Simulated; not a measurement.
AlGaAs₂:
```
CELL_PARAMETERS angstrom
      2.00599     1.15816     6.54973
     -2.00599     1.15816     6.54973
      0.00000    -2.31632     6.54973
ATOMIC_POSITIONS crystal
  Al 0.99971 0.99971 0.99971
  Ga 0.50020 0.50020 0.50020
  As 0.12487 0.12487 0.12487
  As 0.62524 0.62524 0.62524
```

Relaxed with r²SCAN. Special points in fractions of this cell's reciprocal vectors: Γ (0.000, 0.000, 0.000); T (0.500, 0.500, 0.500); H2 (0.812, 0.188, 0.500); H0 (0.500, -0.188, 0.188); L (0.500, 0.000, 0.000); S0 (0.344, -0.344, 0.000); S2 (0.656, 0.000, 0.344); F (0.500, 0.000, 0.500).

### Question
List the band energies nearest the valence-band maximum at these points for r²SCAN in a plane-wave PAW code.

### Answer
In eV from the valence-band maximum; about four levels below and three above (degenerate sets whole), none deeper than 8.9 eV; points with the same levels are listed once.

```json
[
 {"k": "Γ", "below": "-1.04 -1.04 -0.02 0.00 0.00", "above": "1.34 2.46 4.36 4.36 4.36"},
 {"k": "T", "below": "-0.76 -0.76 -0.45 -0.45", "above": "2.03 2.85 5.05 5.05"},
 {"k": "H2", "below": "-3.61 -3.52 -1.98 -1.95", "above": "2.75 3.28 5.87"},
 {"k": "L", "below": "-3.12 -2.93 -1.93 -1.83", "above": "2.65 2.83 5.28"},
 {"k": "S0", "below": "-3.82 -3.38 -2.16 -1.87", "above": "2.62 4.15 4.74"},
 {"k": "F", "below": "-2.50 -2.49 -1.02 -1.02", "above": "1.65 1.82 2.60"}
]
```

Space group R3m. The first step of the workflow began from a Materials Project structure, measured or hypothetical; the Crystallography Open Database copy checked does not list it. With Al and Ga taken as one species the cell has the higher symmetry F-43m, so it may be an ordered model of a mixed-site phase. Whether it is the stable phase at ambient conditions was not checked. The cell was relaxed with r²SCAN under the symmetry of its start; its stability against distortions is not shown here. Spin–orbit coupling is left out wherever it is not named.

Potentials: the later of the program's two PAW sets.
